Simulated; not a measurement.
Input file for the program:

Input:
```yaml
crystal:
  lattice:
    - [-4.6746523688, 4.6746523688, 2.3488828004]
    - [4.6746523688, -4.6746523688, 2.3488828004]
    - [4.6746523688, 4.6746523688, -2.3488828004]
  atoms:
    - { symbol: V, position: [0.7753567837, 0.0745803859, 0.8499371695] }
    - { symbol: V, position: [0.2246432163, 0.9254196141, 0.1500628305] }
    - { symbol: V, position: [0.0745803859, 0.2246432163, 0.2992236022] }
    - { symbol: V, position: [0.9254196141, 0.7753567837, 0.7007763978] }
    - { symbol: V, position: [0.7246432163, 0.5745803859, 0.2992236022] }
    - { symbol: V, position: [0.2753567837, 0.4254196141, 0.7007763978] }
    - { symbol: V, position: [0.4254196141, 0.7246432163, 0.1500628305] }
    - { symbol: V, position: [0.5745803859, 0.2753567837, 0.8499371695] }
    - { symbol: V, position: [0.25, 0.75, 0.5] }
    - { symbol: V, position: [0.75, 0.25, 0.5] }
    - { symbol: Si, position: [0.1658645776, 0.6658645776, 0.8317291552] }
    - { symbol: Si, position: [0.8341354224, 0.3341354224, 0.1682708448] }
    - { symbol: Si, position: [0.6658645776, 0.8341354224, 0.5] }
    - { symbol: Si, position: [0.3341354224, 0.1658645776, 0.5] }
    - { symbol: Si, position: [0.75, 0.75, 0.0] }
    - { symbol: Si, position: [0.25, 0.25, 0.0] }
kpoints:
  mp_grid: { grid: [10, 10, 10] }
  band_path:
    path:
      - [[0.0, 0.0, 0.0], [0.0, 0.0, 0.5], [-0.5, 0.5, 0.5], [0.0, 0.0, 0.0], [0.3131195747, 0.3131195747, -0.3131195747]]  # Γ-X-M-Γ-Z
      - [[-0.3131195747, 0.6868804253, 0.3131195747], [-0.5, 0.5, 0.5]]  # Z_0-M
      - [[0.0, 0.0, 0.5], [0.25, 0.25, 0.25], [0.0, 0.5, 0.0], [0.0, 0.0, 0.0]]  # X-P-N-Γ
    npoints: 8
hamiltonian:
  xc: r2scan
  pseudopotentials: { kind: paw }
scf:
  n_extra_bands: 32
  convergence: { dr2_threshold: 0.0000000001 }
  occupations: { method: gaussian, width: 0.05 }
checkpoint: { write: metal.run }
output:
  forces: true
  stress: true
  eigenvalues: true
  cutoff_correction: 700 eV
  dos:
    e_range: [-15.0, 12.0]
    de: 0.05
    nscf_kmesh: { grid: [15, 15, 15] }
    projected: { site_lists: { cell: [Si, V] } }
```

Output (shortened):

```
Pseudopotential: V, paw, valence charge 13
Pseudopotential: Si, paw, valence charge 4
Functional definition: r2SCAN
Crystal: 16 atoms, lattice volume = 205.315 Å³
Basis set: ecut = 500 eV, 5209 PW (Γ), exchange–correlation on 216×216×216 points (64 copies of the dense FFT grid, shifted against one another)
Bands: 109, of which v1, the nominal top of the filled ones, is band 77 counted from 1 (76 counted from 0)
Symmetry: 16 space group operations
Space group: I4/mcm (ITA 140), of the structure as read, at distance tolerance 5.9e-5 Å
k-points: 102 of 1000
SCF iter   1: F=—  HF=-33014.707691 eV  |F-HF|=—  |Δ(HF+E_count)|=         —  Δρ=1.57e-2  dr2=4.10e-1  dr2_τ=2.98e-1  ethr=1.77e-3  ⟨swp⟩=5.4  Hψ=41012  notcnv=0  defer=440
preconditioner: auto → Kerker (q_TF=auto, 2.601 Å⁻¹)
SCF iter   2: F=—  HF=-33015.017805 eV  |F-HF|=—  |Δ(HF+E_count)|=   3.10e-1  Δρ=8.10e-3  dr2=1.56e-1  dr2_τ=8.00e-3  ethr=2.66e-4  ⟨swp⟩=2.0  Hψ=20202  notcnv=0  defer=2524
SCF iter   3: F=—  HF=-33015.017262 eV  |F-HF|=—  |Δ(HF+E_count)|=   5.43e-4  Δρ=5.95e-3  dr2=1.37e-1  dr2_τ=3.81e-3  ethr=1.02e-4  ⟨swp⟩=2.1  Hψ=12078  notcnv=0  defer=2524
SCF iter   4: F=—  HF=-33015.011690 eV  |F-HF|=—  |Δ(HF+E_count)|=   5.57e-3  Δρ=2.43e-3  dr2=1.11e-2  dr2_τ=4.38e-4  ethr=8.88e-5  ⟨swp⟩=2.0  Hψ=10718  notcnv=0  defer=2524
SCF iter   5: F=—  HF=-33015.012297 eV  |F-HF|=—  |Δ(HF+E_count)|=   6.07e-4  Δρ=6.82e-4  dr2=1.08e-3  dr2_τ=2.12e-5  ethr=7.21e-6  ⟨swp⟩=2.0  Hψ=12182  notcnv=0  defer=2524
SCF iter   6: F=—  HF=-33015.012267 eV  |F-HF|=—  |Δ(HF+E_count)|=   2.98e-5  Δρ=1.38e-4  dr2=5.92e-5  dr2_τ=8.87e-7  ethr=7.03e-7  ⟨swp⟩=2.0  Hψ=12321  notcnv=0  defer=2524
SCF iter   7: F=—  HF=-33015.012266 eV  |F-HF|=—  |Δ(HF+E_count)|=   1.02e-6  Δρ=1.11e-5  dr2=2.37e-7  dr2_τ=3.29e-8  ethr=3.84e-8  ⟨swp⟩=2.0  Hψ=10773  notcnv=0  defer=2524
SCF iter   8: F=—  HF=-33015.012086 eV  |F-HF|=—  |Δ(HF+E_count)|=   1.80e-4  Δρ=6.64e-6  dr2=9.50e-8  dr2_τ=3.40e-9  ethr=1.54e-10  ⟨swp⟩=2.5  Hψ=19243  notcnv=0  defer=2524
SCF iter  11: F=-33015.012086 eV  HF=-33015.012086 eV  |F-HF|=1.46e-11  |Δ(HF+E_count)|=  2.91e-11  Δρ=6.64e-8  dr2=7.26e-12  dr2_τ=4.97e-13  ethr=1.00e-12  ⟨swp⟩=10.1  Hψ=51112  notcnv=0
SCF 1 converged in 11 iterations: F = -33015.012086 eV  dr2 = 7.26e-12
NSCF: frozen V_eff on 67 k-points
NSCF: frozen V_eff on 288 k-points
SCF converged after 11 iterations
Free energy (F): -33015.012086 eV
Harris-Foulkes:  -33015.012086 eV  (|F-HF|=1.46e-11)
Internal energy: -33015.002630 eV  (E = F + TS)
E sigma→0 (E₀):  -33015.007358 eV
Entropy (-TS):   -0.009456 eV (-0.591 meV/atom)
Estimated correction to a cutoff of 700 eV: -0.020261 eV
Fermi energy:    15.426831 eV
--- Per-component energies (eV) ---
  E_band       = -1574.867182
  E_kinetic    = 3637.028276
  E_local      = -10821.088528  (includes V_loc(G=0)·N_el)
  E_nonlocal   = -313.514977
  E_hartree    = 5008.365330
  E_xc         = -1593.108399
  E_vxc        = -2167.735668  (∫ρ·V_xc dr)
  E_paw        = -14330.481670  (= ΣΔE_a)
  E_vpaw       = -2062.213708  (= ΣTr[D̂ρ^β])
  E_aug_tail   = 0.001804  (compensation charges beyond the density's cutoff)
  E_vtau       = 135.925223  (kinetic-family band-sum trace: ∫τ·v_τ [+ j·A + Jᵃ·Aᵃ] dr)
  E_ewald      = -14599.088059
  E_core_change = -3.116407  (= ΣΔE_core)
  E_smearing   = -0.009456  (= −TS)
  E_closure    = 0.000000  (closes the sum)
  Σ components = -33015.012086   (vs F -33015.012086, Δ=0.00e0)
  [band-id]    e_kinetic+e_local+e_nonlocal+2·e_hartree+e_vxc+e_vpaw+e_augmentation_tail+e_vtau = -1574.866918   (vs E_band -1574.867182, Δ=2.64e-4)
--- Forces (eV/Å), atoms counted from 1 ---
  atom   1  V      0.00026593     0.00000465     0.00000000
  atom   2  V     -0.00026593    -0.00000465     0.00000000
  atom   3  V     -0.00000465     0.00026593     0.00000000
  atom   4  V      0.00000465    -0.00026593     0.00000000
  atom   5  V      0.00026593    -0.00000465     0.00000000
  atom   6  V     -0.00026593     0.00000465     0.00000000
  atom   7  V     -0.00000465    -0.00026593     0.00000000
  atom   8  V      0.00000465     0.00026593     0.00000000
  atom   9  V      0.00000000     0.00000000     0.00000000
  atom  10  V      0.00000000     0.00000000     0.00000000
  atom  11  Si     0.00022405     0.00022405     0.00000000
  atom  12  Si    -0.00022405    -0.00022405     0.00000000
  atom  13  Si    -0.00022405     0.00022405     0.00000000
  atom  14  Si     0.00022405    -0.00022405     0.00000000
  atom  15  Si     0.00000000     0.00000000     0.00000000
  atom  16  Si     0.00000000     0.00000000     0.00000000
  max |Σ_I F_I| component: 4.34e-18 eV/Å
--- Stress (GPa, compression-positive) ---
       -0.000536       0.000000       0.000000
        0.000000      -0.000536       0.000000
        0.000000       0.000000      -0.003779
  P = ⅓ Tr σ = -0.0016 GPa (-0.016 kbar)
--- Band table (eV; the first three rows and the last of 102) ---
  k-point 0: bands = ["-51.2402", "-51.2107", "-51.2107", "-51.1806", "-51.1768", "-51.1562", "-51.1562", "-51.1406", "-51.0770", "-50.8303", "-24.3852", "-24.0845", "-24.0694", "-24.0694", "-24.0530", "-24.0459", "-24.0459", "-24.0296", "-24.0169", …
  k-point 1: bands = ["-51.2396", "-51.2117", "-51.2103", "-51.1816", "-51.1766", "-51.1561", "-51.1556", "-51.1406", "-51.0770", "-50.8303", "-24.3851", "-24.0881", "-24.0674", "-24.0646", "-24.0598", "-24.0459", "-24.0386", "-24.0331", "-24.0212", …
  k-point 2: bands = ["-51.2380", "-51.2142", "-51.2090", "-51.1842", "-51.1761", "-51.1558", "-51.1543", "-51.1406", "-51.0769", "-50.8303", "-24.3849", "-24.0919", "-24.0679", "-24.0618", "-24.0577", "-24.0460", "-24.0391", "-24.0293", "-24.0292", …
  k-point 101: bands = ["-51.2184", "-51.2177", "-51.2177", "-51.2025", "-51.1746", "-51.1497", "-51.1497", "-51.1424", "-51.0765", "-50.8303", "-24.3842", "-24.0867", "-24.0653", "-24.0653", "-24.0647", "-24.0519", "-24.0519", "-24.0353", "-24.0353", …
```

Cost: around 7 core-minutes (rough) on shared cores.

The workflow started from a Materials Project entry (that database holds measured and hypothetical structures alike); the Crystallography Open Database files this formula in space group No. 140, but the cells were not matched. Its standing as an ambient phase is unchecked. Symmetry was held in the r²SCAN relaxation; whether a distortion lowers the energy is not shown. The run is not spin-polarised.

Potentials: the later of the program's two PAW sets.

The program is a plane-wave DFT code.
